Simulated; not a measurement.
Consider the following.

SiO₂:
Space group I4/mmm (No. 139); a = b = 8.9108 Å, c = 5.2146 Å, α = β = γ = 90.00°

```
atom  site  symmetry       x       y       z
----  ----  --------  ------  ------  ------
Si      8h      m.2m  0.1769  0.1769  0.0000
O       8f     ..2/m  0.2500  0.2500  0.2500
O       8i      m2m.  0.0000  0.2089  0.0000
```
(The calculation used a cell of 12 atoms; values per cell refer to that cell.)

This is the LDA-relaxed structure.

Q: All from LDA (plane waves, PAW), unless another level is named. Estimate the electronic dielectric constant ε∞ (DFPT).

A: 2.04 (xx = yy), 2.05 (zz).

Q: And the Born charges (a third of the trace)?

A: Si +3.42, O -1.73 to -1.68 e.

The first step of the workflow began from a Materials Project structure, measured or hypothetical; the Crystallography Open Database copy checked does not list it. It is not the phase usual at ambient conditions (space group No. 92, 152, 154). Symmetry was held in the LDA relaxation. At this level the phase is dynamically unstable (imaginary phonons).

Potentials: the later of the program's two PAW sets.
